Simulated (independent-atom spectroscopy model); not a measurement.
**X-ray reflectivity of Ti / MgO**

Simulated: specular X-ray reflectivity by Parratt recursion with Névot-Croce roughness and Henke factors; no beam divergence or background; θ is the grazing angle of incidence, not 2θ. Photon energy 6930.3 eV; layers from the top.

```tsv
layer	density (g/cm³)	thickness (nm)	roughness of its top (nm)
Ti	4.01	45.8	0.66
MgO	3.58	substrate	0.82
```

```tsv
θ (°)	log₁₀ R
0.07	-0.02
0.09	-0.03
0.11	-0.03
0.13	-0.04
0.15	-0.05
0.17	-0.06
0.19	-0.07
0.21	-0.08
0.23	-0.10
0.25	-0.12
0.27	-0.14
0.29	-0.19
0.31	-0.28
0.33	-0.48
0.35	-0.76
0.37	-0.93
0.39	-1.13
0.41	-1.31
0.43	-1.39
0.45	-1.50
0.47	-1.67
0.49	-1.78
0.51	-1.82
0.53	-1.89
0.55	-2.03
0.57	-2.15
0.59	-2.19
0.61	-2.21
0.63	-2.29
0.65	-2.43
0.67	-2.52
0.69	-2.53
0.71	-2.55
0.73	-2.63
0.75	-2.75
0.77	-2.83
0.79	-2.84
0.81	-2.84
0.83	-2.91
0.85	-3.03
```

The reflectivity stays below one half from 0.33° on. Away from its ends the grid shows no minima deeper than 0.02 in log₁₀ R, and log₁₀ R is -3.0 at 0.85°.
